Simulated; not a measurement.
Consider the following.

ZnS:
```yaml
crystal:
  lattice:
    - [0.00000, 2.48321, 2.48321]
    - [2.48321, 0.00000, 2.48321]
    - [2.48321, 2.48321, 0.00000]
  atoms:
    - { symbol: Zn, position: [0.00000, 0.00000, 0.00000] }
    - { symbol: S, position: [0.50000, 0.50000, 0.50000] }
```

This is the LDA-relaxed structure.

Problem. All from LDA (plane waves, PAW), unless another level is named. Give the electronic character.

Solution. metallic (no gap).

Problem. Next, the formation energy from the elements (no fitted shifts)?

Solution. -0.57 eV/atom.

Problem. Next, the density of states at the Fermi level?

Solution. 0.17 states/eV per atom (mean over ±0.08 eV).

Space group Fm-3m (rock salt). This is a known high-pressure phase of the composition, computed here at zero pressure and temperature. The cell was relaxed with LDA under the symmetry of its start. At this level the phase is dynamically unstable (imaginary phonons). The references are the lowest solids computed at this level, not always the standard phases.

Potentials: the later of the program's two PAW sets.
